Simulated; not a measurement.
Problem. Each is relaxed and computed with plane-wave PAW PBEsol. Which is the only metal?
A) BAs, P6_222 (B on 3d, As on 3c)
B) NiO, nearly rock salt
C) Cr3NiB, anti-perovskite
D) B4C, R-3m (B on 18h, B on 18h, C on 6c, C on 3b)

Solution. C, Cr3NiB, anti-perovskite. Cr3NiB: metal; BAs: gap 0.31 eV (indirect); NiO: gap 0.73 eV (indirect); B4C: gap 1.46 eV (indirect). Spin orders computed, not proven ground states: NiO, nearly rock salt antiferromagnetic. Typed or built starts, not in the databases checked: Cr3NiB, anti-perovskite; BAs, P6_222 (B on 3d, As on 3c). Not the usual ambient phase: BAs, P6_222 (B on 3d, As on 3c). Standing as an ambient phase not checked: B4C, R-3m (B on 18h, B on 18h, C on 6c, C on 3b). Began spin-polarised and lost the moments: Cr3NiB, anti-perovskite. All cells were relaxed under the symmetry of their starts (and spin orders); stability against distortions was not tested throughout. Cells of antiferromagnets are given as chemical subcells. No Hubbard U is applied. Spin–orbit coupling is left out wherever it is not named.

Potentials: the earlier of the program's two PAW sets. The files were generated under PBE; for other functionals the program regenerates the frozen cores, and for LDA and PBEsol the local potential too.
